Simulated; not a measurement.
FeS2:
```yaml
crystal:
  lattice:
    - [4.43087, 0.00000, 0.00000]
    - [0.00000, 5.40053, 0.00000]
    - [0.00000, 0.00000, 3.37926]
  atoms:
    - { symbol: Fe, position: [0.00000, 0.00000, 0.00000] }
    - { symbol: Fe, position: [0.50000, 0.50000, 0.50000] }
    - { symbol: S, position: [0.20095, 0.37783, 0.00000] }
    - { symbol: S, position: [0.70095, 0.12217, 0.50000] }
    - { symbol: S, position: [0.29905, 0.87783, 0.50000] }
    - { symbol: S, position: [0.79905, 0.62217, 0.00000] }
```

Cartesian axes are those of the cell as given.

Problem. Give the high-frequency dielectric tensor and the Born effective charge tensors of the independent atoms from DFPT, r²SCAN in a plane-wave PAW code.

Solution. 
ε∞:
```
16.6  0.00  0.00
0.00  15.5  0.00
0.00  0.00  13.8
```
Z* of atom 1 (Fe), rows: field, columns: displacement, in e:
```
-3.51  -0.52   0.00
-0.64  -4.09   0.00
 0.00   0.00  -2.74
```
Z* of atom 3 (S), rows: field, columns: displacement, in e:
```
 1.75  -0.35   0.00
-0.40   2.05   0.00
 0.00   0.00   1.37
```

Static charges for comparison (Bader): Fe1 +0.80, S3 -0.40 e. Born charges measure polarisation by displacement and can exceed these by far.

Space group Pnnm. Symmetry was held in the r²SCAN relaxation; of distortions, only those at the zone centre were tested. The workflow began spin-polarised and lost its moments.

Potentials: the later of the program's two PAW sets.
